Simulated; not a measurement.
Surface loss at microwave frequencies, Drude damping in the near infrared and electronic heat conduction all follow from the resistivity and the plasma energy of a metal.

fcc Ag serves as the reference. Frequency 100 GHz, photon energy 0.8 eV, T = 300 K, Lorenz number 2.44×10⁻⁸ WΩ/K². All rows are cubic metals, run without spin polarisation.

Methods, by column: resistivity, plasma energy, N(E_F): LDA, Boltzmann equation with harmonic phonons, 300 K, mean over directions.

Spin–orbit coupling is left out unless named.

```
crystal            ρ (μΩ·cm)  ħω_p (eV)  N(E_F) (states/eV/atom)
-----------------  ---------  ---------  -----------------------
fcc Ca                    17        3.5                     2.09
fcc Cu                   1.6        9.3                     0.29
bcc Mo                   5.3        9.1                     0.58
fcc Ag, reference        1.6        9.4                     0.26
```

The figures follow from the printed values by these rules: R_s = √(πfμ₀ρ) = 6.283 mΩ × √(f ρ); ħγ = ħε₀ω_p²ρ = 0.1345 meV × (ħω_p)² ρ; quality = ω/γ; κ_e = L₀T/ρ = 732/ρ.

Compute surface resistance, damping ħγ, Drude quality and electronic κ for bcc Mo, showing the steps.


1. R_s = 6.283 × √(100 × 5.3) = 140 mΩ
2. ħγ = 0.1345 × 9.1² × 5.3 = 59.0 meV
3. Drude quality: 800/59.0 = 14
4. κ_e = 732/5.3 = 140 W/(m·K)

Which order results for Drude quality (highest first)?

The same steps for every row:

| crystal | surface resistance (mΩ) | damping ħγ (meV) | Drude quality | electronic κ (W/(m·K)) |
|---|---|---|---|---|
| fcc Ca | 260 | 28.0 | 29 | 43 |
| fcc Cu | 79 | 18.6 | 43 | 460 |
| bcc Mo | 140 | 59.0 | 14 | 140 |
| fcc Ag, reference | 79 | 19.0 | 42 | 460 |

By Drude quality (highest first): fcc Cu (43 ± 8.1) ≈ fcc Ag (42 ± 7.9), fcc Ca (29 ± 5.4), bcc Mo (14 ± 2.6). The ± follows from allowances picked for this note (resistivity 12 %, plasma energy 4 %, 12 % for the model), carried to first order and added in quadrature; ≈ joins neighbours closer than their two ± added in quadrature. 0 of the 3 others clearly beat the reference on this figure.

Only phonon scattering is included, so films lose more. Interband absorption, often the larger optical loss, is outside the Drude quality. Resistivities move by up to 12 % from half the mesh. For fcc Ca, the LDA resistivity is several times the measured one, far outside the allowances, so its figures and its place below Ag hold for this calculation and not for the real metal. The rows are a sample of cubic metals; oxides, V to Ni (no spin in these runs) and Tl, Pb, Bi were not drawn. Limits of the draw: cubic metals without O, V to Ni, Tl, Pb or Bi. As a rule kept out of such tables: 4f compounds, open-shell compounds run without a Hubbard term, cells found unstable in the tests at hand, cells close to a higher symmetry, and runs set to a pressure or over 12 % in volume from the crystal's fullest run.
